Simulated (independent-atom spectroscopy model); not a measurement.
# Neutron scattering length density of TiZn

Material: TiZn, density 6.171 g/cm³ (from a DFT-relaxed cell). Computed from tabulated neutron scattering lengths and cross sections; absorption goes as the wavelength, and magnetic scattering is left out.

Wavelength 1.798 Å.

| Item | Value |
| --- | --- |
| Scattering length density | 0.758 × 10⁻⁶ Å⁻² |
| Critical q | 0.00617 Å⁻¹ |
| Absorption coefficient | 0.236 cm⁻¹ |
| Incoherent coefficient | 0.0967 cm⁻¹ |
| N × coherent cross section (no crystal structure) | 0.182 cm⁻¹ |
| 1/e length, absorption and incoherent | 30.0 mm |
| X-ray scattering length density at Cu Kα (rₑNΣf₁, Henke) | 46.9 × 10⁻⁶ Å⁻² |
